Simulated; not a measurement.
MnPt (L1₀ or tetragonal B2, P4/mmm) at seven volumes, the unnamed program at the PBE level (PAW), shape and atoms relaxed at each. One row is withheld.

```
V (Å³/atom)  P (GPa)
-----------  -------
13.314         20.97
13.753         12.66
14.192          5.74
14.631         -0.02
15.070         -4.82
15.509         -8.85
15.947             ?
```

Q: Fit the shown pressures and predict the withheld one.

A: P = (3/2)B₀(x^(7/2) − x^(5/2))[1 + (3/4)(B′ − 4)(x − 1)] with x = (V₀/V)^(2/3). Least squares on the six rows gives V₀ = 14.629 Å³/atom, B₀ = 175 GPa, B′ = 5.05. At V = 15.947, x = 0.9441 and P = -12.15 GPa. The run itself gave -12.19 GPa.

The workflow started from an entry of the Crystallography Open Database (COD). Whether it is the stable phase at ambient conditions was not checked. The cell was relaxed with PBE under the symmetry of its start, as lowered by the spin order; its stability against distortions is not shown here. Spin order of the final state: antiferromagnetic, chosen from 5 collinear starts compared on coarse meshes (ties went to the first, and starts can fall back to one state), not a proven ground state. Scalar-relativistic: spin–orbit coupling is off unless named, which matters more the heavier the elements.

Potentials: the later of the program's two PAW sets.
